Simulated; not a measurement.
**Property card for BPO$_{4}$**

BPO₄:
Space group I-4 (No. 82); a = 4.4338 Å, b = 4.4338 Å, c = 6.7091 Å, α = 90.00°, β = 90.00°, γ = 90.00°

```json
[
 {"atom": "B", "site": "2d", "symmetry": "-4..", "x": "0.5000", "y": "0.0000", "z": "0.2500"},
 {"atom": "P", "site": "2a", "symmetry": "-4..", "x": "0.0000", "y": "0.0000", "z": "0.0000"},
 {"atom": "O", "site": "8g", "symmetry": "1", "x": "0.2589", "y": "0.1326", "z": "0.1270"}
]
```
(The calculation used a cell of 6 atoms; values per cell refer to that cell.)

Space group I-4 (No. 82); conventional cell a = 4.434 Å, b = 4.434 Å, c = 6.709 Å, α = 90.00°, β = 90.00°, γ = 90.00°.

Method: plane-wave PAW PBE. Geometry: relaxed at this level of theory. Other levels are named where they apply.

Cell and energy:

| Property | Value |
|---|---|
| Volume per atom | 10.99 Å³ |
| Density | 2.66 g/cm³ |
| Formation energy from the elements (no fitted shifts) | -2.27 eV/atom |

Electronic structure:

| Property | Result |
|---|---|
| Band gap | 7.25 eV (indirect) |
| Valence-band maximum | at M |
| Conduction-band minimum | at Γ |
| Smallest direct gap on the standard path | 7.40 eV |

The first step of the workflow began from a Materials Project structure, measured or hypothetical; the Crystallography Open Database files this formula in space group No. 82, but the cells were not matched. Its standing as an ambient phase is unchecked. Symmetry was held in the PBE relaxation; whether a distortion lowers the energy is not shown. The references are the lowest solids computed at this level, not always the standard phases (solids in place of the gases).

Potentials: the earlier of the program's two PAW sets.
